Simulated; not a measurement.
TiS2:
```xyz
3
Lattice="3.4148 0.0000 0.0000 -1.7074 2.9573 0.0000 0.0000 0.0000 5.7891" Properties=species:S:1:pos:R:3 pbc="T T T"
Ti     0.0000     0.0000     0.0000
S      0.0000     1.9715     1.4017
S      1.7074     0.9858     4.3874
```

Relaxed with r²SCAN+D4. Independent-particle spectrum: no excitons, no local fields, no scissors shift; 0.1 eV broadening; ε₁ of the summed bands alone.

### Question
Tabulate the dielectric function from the unnamed program at the r²SCAN+D4 level (PAW).

### Answer


| E (eV) | ε₁ xx | ε₂ xx | ε₁ zz | ε₂ zz |
|---|---|---|---|---|
| 0.0 | 20.34 | 0.00 | 10.78 | 0.00 |
| 0.3 | 21.40 | 0.00 | 10.97 | 0.00 |
| 0.6 | 28.41 | 3.34 | 11.66 | 0.00 |
| 0.9 | 19.46 | 12.62 | 14.10 | 0.55 |
| 1.2 | 17.86 | 11.16 | 14.16 | 4.76 |
| 1.5 | 19.16 | 12.30 | 12.82 | 9.24 |
| 1.8 | 16.13 | 24.35 | 6.41 | 9.07 |
| 2.1 | 1.32 | 25.02 | 4.94 | 6.20 |
| 2.4 | -3.56 | 10.00 | 4.97 | 4.43 |
| 2.7 | 1.00 | 5.64 | 5.43 | 3.26 |
| 3.0 | 5.04 | 4.40 | 6.59 | 2.33 |
| 3.3 | 6.86 | 7.09 | 8.27 | 2.55 |
| 3.6 | 8.23 | 8.95 | 9.97 | 3.69 |
| 3.9 | 5.35 | 12.14 | 11.23 | 6.66 |
| 4.2 | 2.04 | 11.54 | 8.65 | 9.80 |
| 4.5 | 1.27 | 11.28 | 6.01 | 12.55 |
| 4.8 | -0.26 | 10.73 | 2.83 | 9.69 |
| 5.1 | -2.61 | 9.94 | 2.28 | 10.40 |
| 5.4 | -3.28 | 7.38 | -0.09 | 8.88 |
| 5.7 | -2.45 | 5.38 | -1.03 | 7.37 |
| 6.0 | -1.92 | 4.25 | 0.09 | 4.95 |
| 6.3 | -1.75 | 4.80 | -0.08 | 5.22 |
| 6.6 | -2.43 | 3.24 | -0.73 | 4.50 |
| 6.9 | -1.94 | 2.81 | 0.17 | 3.68 |
| 7.2 | -1.58 | 1.63 | -0.53 | 3.75 |
| 7.5 | -0.37 | 0.93 | 0.25 | 2.09 |
| 7.8 | 0.82 | 1.25 | 1.50 | 2.68 |
| 8.1 | 0.85 | 1.62 | 1.15 | 2.64 |
| 8.4 | 1.19 | 1.41 | 1.68 | 2.23 |
| 8.7 | 1.90 | 1.41 | 2.39 | 2.78 |
| 9.0 | 2.44 | 1.74 | 2.78 | 2.71 |
| 9.3 | 3.09 | 2.74 | 3.24 | 3.93 |
| 9.6 | 2.67 | 3.73 | 2.92 | 6.03 |
| 9.9 | 2.32 | 3.90 | 0.80 | 4.78 |
| 10.2 | 2.15 | 4.50 | 1.56 | 4.95 |
| 10.5 | 1.29 | 4.99 | 0.03 | 5.66 |
| 10.8 | 0.39 | 4.83 | -0.68 | 4.11 |
| 11.1 | -0.05 | 4.14 | 0.02 | 3.34 |
| 11.4 | 0.34 | 3.88 | 1.18 | 3.53 |
| 11.7 | -0.27 | 4.28 | 0.32 | 5.12 |
| 12.0 | -0.53 | 3.88 | -1.00 | 4.79 |

### Question
From ε at 2.6 eV (xx: -0.33 + 6.51i), find n, k, the normal reflectivity and the absorption coefficient.

### Answer
n = 1.76, k = 1.849, R = 36 %, α = 2kE/ħc = 490000 cm⁻¹.

With all bands, ε∞ without local fields is 20.4 (xx = yy), 10.8 (zz). DFPT, with local fields, gives 19.9 (xx = yy), 7.40 (zz).

Space group P-3m1 (CdI2 type). Symmetry was held in the r²SCAN+D4 relaxation; phonons on a q-mesh show no instability. The run is not spin-polarised.

Potentials: the later of the program's two PAW sets.
